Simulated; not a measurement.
Q: Free-standing sheets of NiC2N2, Amm2 layer and SnC2, buckled pentagonal (penta-graphene)-type layer are relaxed with plane-wave PAW r²SCAN+D4, and their levels computed with HSE06. Aligned at the vacuum level, what band offsets and what type of junction result?

A: NiC2N2: VBM -7.78, CBM -3.12 eV; SnC2: VBM -4.37, CBM -2.96 eV. Valence offset 3.40 eV (SnC2 higher), conduction offset 0.16 eV (NiC2N2 lower): type II (staggered).

Natural alignment of Kohn–Sham levels: no interface dipole, strain or quasiparticle shift.

Began spin-polarised and lost the moments: NiC2N2, Amm2 layer. All cells were relaxed under the symmetry of their starts (and spin orders); stability against distortions was not tested throughout. Spin–orbit coupling is left out wherever it is not named. Constructed layers (a layer type filled with these elements): NiC2N2, Amm2 layer; SnC2, buckled pentagonal (penta-graphene)-type layer.

Potentials: the later of the program's two PAW sets.

Edges and masses are those of Kohn–Sham bands, whose gap is no quasiparticle gap.
